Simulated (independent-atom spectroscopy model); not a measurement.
YCu₆ClO₈: calculated X-ray and electron spectroscopy data

Density 5.245 g/cm³ (from a DFT-relaxed cell); formula mass 634 g/mol; mass fractions Y 14.0 %, Cu 60.2 %, Cl 5.6 %, O 20.2 %.

**X-ray optical constants.** Calculated from Henke scattering factors for independent atoms, n = 1 − δ + iβ; rough below about 100 eV and near edges. The attenuation length counts photoabsorption alone, and no critical angle is given where β exceeds 0.3 δ.

```
hν (eV)          δ          β  attenuation length (μm)  critical angle (°)
   68.2  6.250e-02  5.535e-02                   0.0261                   –
  91.84  3.898e-02  3.187e-02                   0.0337                   –
    118  2.685e-02  2.096e-02                   0.0399                   –
   1080  6.949e-04  3.256e-04                    0.281                   –
 5414.7  3.408e-05  1.583e-06                     11.5               0.473
 6403.8  2.418e-05  8.450e-07                     18.2               0.398
 6930.3  2.055e-05  6.278e-07                     22.7               0.367
12398.4  6.550e-06  3.428e-07                     23.2               0.207
```

The total electron density is 1.47 per Å³.

**Photoelectron survey.** Simulated survey. Each area is atoms × Dirac-Hartree-Slater cross section × dipole angular factor (unpolarised light) × TPP-2M mean free path, with flat transmission and tabulated elemental binding energies, so there are no chemical shifts. The TPP-2M gap parameter is set to 0, which shortens the paths if the solid is an insulator. Listed are full shells bound by more than 14 eV, with kinetic energy above 150 eV and area above 1 % of the strongest (a doublet is listed only if both partners pass the cuts on binding and kinetic energy, and then whole if its stronger partner passes 1 %); Auger lines and the 2s levels of N, O and F are left out, and shallow levels are bands in real solids.

Conditions: photon energy 1486.7 eV, 45° between source and analyser.

```csv
binding energy (eV),assignment,relative intensity
23.1,Y 4p3/2,1.2
24.4,Y 4p1/2,0.62
75.1,Cu 3p3/2,19.3
77.3,Cu 3p1/2,10.1
122.5,Cu 3s,10.3
155.8,Y 3d5/2,7.0
157.7,Y 3d3/2,4.8
200.0,Cl 2p3/2,2.9
202.0,Cl 2p1/2,1.5
270.0,Cl 2s,2.8
298.8,Y 3p3/2,8.1
310.6,Y 3p1/2,4.1
392.0,Y 3s,3.0
532.0,O 1s,31.7
932.7,Cu 2p3/2,100.0
952.3,Cu 2p1/2,50.5
1096.7,Cu 2s,24.4
```

**Photon attenuation.** Calculated by the mixture rule from the Elam, Ravel and Sieber tables (narrow beam).

| hν (keV) | μ/ρ (cm²/g) | half-value layer (mm) | photo (%) | coherent (%) | incoherent (%) |
| --- | --- | --- | --- | --- | --- |
| 5 | 207.9 | 0.00636 | 98.8 | 1.2 | 0.0 |
| 8.048 | 56.69 | 0.0233 | 97.0 | 2.8 | 0.1 |
| 15 | 49.13 | 0.0269 | 98.2 | 1.6 | 0.2 |
| 45.8 | 3.125 | 0.423 | 90.9 | 4.8 | 4.4 |
| 300 | 0.1129 | 11.7 | 9.2 | 4.4 | 86.4 |
| 356 | 0.1017 | 13.0 | 6.3 | 3.5 | 90.2 |
| 448 | 0.08970 | 14.7 | 3.8 | 2.5 | 93.7 |
| 511 | 0.08384 | 15.8 | 2.9 | 2.1 | 95.0 |
| 661.7 | 0.07367 | 17.9 | 1.7 | 1.4 | 96.8 |
| 789 | 0.06753 | 19.6 | 1.3 | 1.1 | 97.6 |

**X-ray fluorescence.** Calculated with the Sherman equation for a thick sample under monochromatic light: primary fluorescence only, ideal detector. Only a fixed set of main lines is modelled (Kα, Kβ; from Sc Lℓ, Lη, Lα, Lβ1-4,6,15, Lγ1-3; from Gd Mα and Mβ, which are rough), and Siegbahn partners within 80 eV are merged at their weighted mean. Lines under 1 keV or 0.3 % are left out.

Conditions: 30 keV photons, incidence 30°, take-off 60° from the surface.

```csv
energy (keV),assignment,relative intensity,depth (μm)
8.041,"Cu Kα1,2",100.0,22
8.905,"Cu Kβ1,3",16.5,27
14.933,"Y Kα1,2",82.4,25
16.734,"Y Kβ1,3",16.6,31
17.013,Y Kβ2,2.3,32
```

The depth is the 1/e sampling depth of each line in this geometry.
